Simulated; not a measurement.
Al$_{3}$Ni$_{2}$:
```
Al3Ni2
1.0
    4.04296     0.00000     0.00000
   -2.02148     3.50131     0.00000
    0.00000     0.00000     4.90565
Al Ni
3 2
Direct
  0.00000   0.00000   0.00000
  0.33333   0.66667   0.64761
  0.66667   0.33333   0.35239
  0.33333   0.66667   0.14657
  0.66667   0.33333   0.85343
```

Relaxed with PBE.

Problem. Decompose the optical modes at the zone centre into irreducible representations, and say which are infrared and Raman allowed.

Solution. Point group -3m: Γ_opt = 2A1g + 2A2u + 2Eg + 2Eu. Infrared: A2u, Eu. Raman: A1g, Eg.

Problem. Assign frequencies (DFPT, DFT-PBE with PAW potentials).

Solution. Eg 194, A2u 207, A1g 222, Eu 226, Eg 288, A2u 341, Eu 354, A1g 371 cm⁻¹.

Space group P-3m1 (La2O3 or Ni2Al3 type). The first step of the workflow began from a Materials Project structure, measured or hypothetical; the Crystallography Open Database copy checked does not list it. Its standing as an ambient phase is unchecked. The cell keeps a stress of up to 0.2 GPa. Symmetry was held in the PBE relaxation; of distortions, only those at the zone centre were tested. The run is not spin-polarised. As this level gives no gap, phonon frequencies hold no LO–TO term and depend on the k-mesh and smearing (Fermi–Dirac, 0.1 eV here).

Potentials: the later of the program's two PAW sets.
